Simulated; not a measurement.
## Is this Zr₃TiSi₈ stable against decomposition?

Method: DFT PBE, scalar-relativistic, plane waves, PAW. Settings: cutoff 420 eV, Γ-centred meshes spaced at most about 0.3 Å⁻¹, and about 0.25 Å⁻¹ or finer for metals (2π included), Gaussian smearing. No spin polarisation.

Formation energies are uncorrected and refer to the elements' standard structures at the same level.

Temperature and zero-point effects are left out.

The competitors are the elements and 18 reference phases of this chemical system (from databases or known types, among them Ti3Si, Ti5Si, Ti5Si3, Ti5Si4, TiSi, TiSi2, Zr2Si, Zr3Si), relaxed at the same level; other known phases may be missing.

The candidate was reached from: Ti/Zr ordered on a cell of TiSi2.

Space group C222 (No. 21). a = 5.043 Å, b = 8.608 Å, c = 8.892 Å, α = 90.00°, β = 90.00°, γ = 90.00°
```csv
atom,site,symmetry,x,y,z
Zr,4k,..2,0.2500,0.2500,0.2485
Zr,2d,222,0.0000,0.0000,0.5000
Ti,2b,222,0.5000,0.0000,0.0000
Si,8l,1,0.7468,0.0922,0.2442
Si,4g,.2.,0.5000,0.3437,0.0000
Si,4h,.2.,0.5000,0.8446,0.5000
```

The lowest competing mixture at this composition:

| phase | space group | source | share of atoms | ΔE_f (eV/atom) |
| --- | --- | --- | --- | --- |
| TiSi2 | Cmcm (No. 63) | Materials Project | 0.2500 | -0.566 |
| ZrSi2 | Cmcm (No. 63) | Materials Project | 0.7500 | -0.666 |

Problem. What are the hull's energy here, the candidate's formation energy and its margin?

Solution. The hull lies at -0.641 eV/atom, the weighted sum of the last column. The candidate has -0.545 eV/atom, which is 96 meV/atom above it. The candidate matches no cell in the subsets of the Crystallography Open Database and the Materials Project at hand. It is metastable at best. Whether it is a true minimum wasn't tested by phonons.
